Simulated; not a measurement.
The computed numbers are results of PBE, scalar-relativistic (no spin polarisation) in a plane-wave PAW code at 600 eV, 6×6×6 k-mesh, Gaussian smearing of 0.05 eV; PAW files: the program's generated set soft_2.

A compound KXSe2 has these computed properties.

| Item | Value |
| --- | --- |
| Space group | R-3m (No. 166) |
| Conventional cell | a = 4.585 Å, b = 4.585 Å, c = 23.156 Å, α = 90.00°, β = 90.00°, γ = 120.00° |
| Volume | 35.14 Å³/atom |
| Band gap | 2.52 eV |
| Smallest direct gap | 2.75 eV |
| Bader charges | K 0.80; X 1.92; Se -1.36 e |
| f electrons (orthogonalised atomic orbitals) | X 0.48 |
| Formation energy from the elements (0 K, uncorrected) | -1.82 eV/atom |
| Bulk modulus (Birch–Murnaghan) | 28 GPa |
| Pressure derivative B0′ | 4.6 |

Sites: K on 3b, X on 3a, Se on 6c.

Which element is X?
A. Ac
B. Ra
C. Th
D. Fr

A. X is Ac, so the compound is KAcSe2.

The start was a prototype's sites filled with these elements, not a measured cell.

Kohn–Sham gaps of semilocal functionals lie under measured ones, often by a third or more. For elements this heavy, spin–orbit coupling would shift levels and gaps; it isn't included here.

Wall time of the runs with 4 atoms in the input, where recorded: PBE fixed-volume relaxation (7 runs), 35 to 48 s each; PBE single point, 58 s. They ran on 2 threads of Intel Xeon Platinum 8375C (Ice Lake). This isn't a like-for-like benchmark. The hosts were shared, and the program was a development build.
